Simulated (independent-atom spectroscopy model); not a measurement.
k-ratios are calculated against notional pure-element standards by Monte Carlo with 8000 tracks; absorption is included, secondary fluorescence is not, and H to Be give no line.

Question: At 20 keV and take-off angle 52.5° a compound of density 5.243 g/cm³ gives the k-ratios Zr Lα 0.718, Al Kα 0.158. It holds only these elements. What is its simplest formula?

Answer: The composition follows by iterating the matrix correction: Zr₅Al₄, with mass fractions Zr 80.9 %, Al 19.1 %. The matrix corrections, mass fraction over k-ratio, are Zr 1.13, Al 1.21; the escaping fractions of the generated X-rays are Zr 0.71, Al 0.63.

Run: 1.1 s of CPU time on 1 thread of Intel(R) Xeon(R) Processor @ 2.60GHz (shared host), peak memory 0.87 GiB. The time includes the standards where they had not yet been cached.
